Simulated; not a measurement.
A starting guess for V3Si:

```yaml
crystal:
  lattice:
    - [4.73200, 0.00000, 0.00000]
    - [0.00000, 4.73200, 0.00000]
    - [0.00000, 0.00000, 4.73200]
  atoms:
    - { symbol: Si, position: [0.00000, 0.00000, 0.00000] }
    - { symbol: Si, position: [0.50000, 0.50000, 0.50000] }
    - { symbol: V, position: [0.25000, 0.00000, 0.50000] }
    - { symbol: V, position: [0.50000, 0.75000, 0.00000] }
    - { symbol: V, position: [0.75000, 0.00000, 0.50000] }
    - { symbol: V, position: [0.50000, 0.25000, 0.00000] }
    - { symbol: V, position: [0.00000, 0.50000, 0.75000] }
    - { symbol: V, position: [0.00000, 0.50000, 0.25000] }
```

Spin-polarised; directions of the starting spins, atom by atom: 0 0 ↑ ↑ ↑ ↑ ↑ ↑.

Question: What pressure does PBEsol (plane waves, PAW) find here?

Answer: -9.7 GPa.

Question: Cell and atoms are relaxed under the start's symmetry. What changes?

Answer: The volume shrinks by 5.0 % and the energy changes by -21 meV/atom; space group Pm-3n. Structure at the end of this first relaxation, on a coarse k-mesh:
```yaml
crystal:
  lattice:
    - [4.65104, 0.00000, 0.00000]
    - [0.00000, 4.65104, 0.00000]
    - [0.00000, 0.00000, 4.65104]
  atoms:
    - { symbol: Si, position: [0.00000, 0.00000, 0.00000] }
    - { symbol: Si, position: [0.50000, 0.50000, 0.50000] }
    - { symbol: V, position: [0.25000, 0.00000, 0.50000] }
    - { symbol: V, position: [0.50000, 0.75000, 0.00000] }
    - { symbol: V, position: [0.75000, 0.00000, 0.50000] }
    - { symbol: V, position: [0.50000, 0.25000, 0.00000] }
    - { symbol: V, position: [0.00000, 0.50000, 0.75000] }
    - { symbol: V, position: [0.00000, 0.50000, 0.25000] }
```

Symmetry was held in the PBEsol (later HSE06) relaxation. The runs shown start from the spins given; the last run of the workflow is ferromagnetic, the only order run, not a proven ground state. The relaxation above ended with only about 0.15 μB per V atom; real V3Si is a non-magnetic metal, superconducting at low temperature.

Potentials: the later of the program's two PAW sets.
